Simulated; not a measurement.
CeTaN3 (cubic perovskite, Pm-3m), plane-wave PAW r²SCAN, all energies at zero smearing, with the estimated change up to a 700 eV cutoff added, with one set of potentials and settings (totals compare only within such a set). Cell of 5 atoms (1 Ce, 1 Ta, 3 N): -17695.877 eV.

| element | reference phase | E (eV/atom) |
|---|---|---|
| Ce | Fm-3m, 1 atoms in the cell | -6589.8439 |
| Ta | Im-3m, 1 atoms in the cell | -9945.1755 |
| N | Pa-3, 8 atoms in the cell | -384.8341 |

Formation energy per atom, worked out: (-17695.877 − 1×(-6589.8439) − 1×(-9945.1755) − 3×(-384.8341))/5 = -1.271 eV/atom (-123 kJ per mol of atoms), at 0 K, without zero-point energy or fitted corrections.

The start of the workflow was typed in or built on a structure type; neither database checked (COD, Materials Project) lists it. Whether it is the stable phase at ambient conditions was not checked. The cell was relaxed with r²SCAN under the symmetry of its start; its stability against distortions is not shown here. The workflow began spin-polarised and lost its moments. The 4f shell is in the valence. No Hubbard U is applied. The references are the lowest solids computed at this level, not always the standard phases (solids in place of the gases). Spin–orbit coupling is left out wherever it is not named.

Potentials: the earlier of the program's two PAW sets. The files were generated under PBE; for other functionals the program regenerates the frozen cores, and for LDA and PBEsol the local potential too.
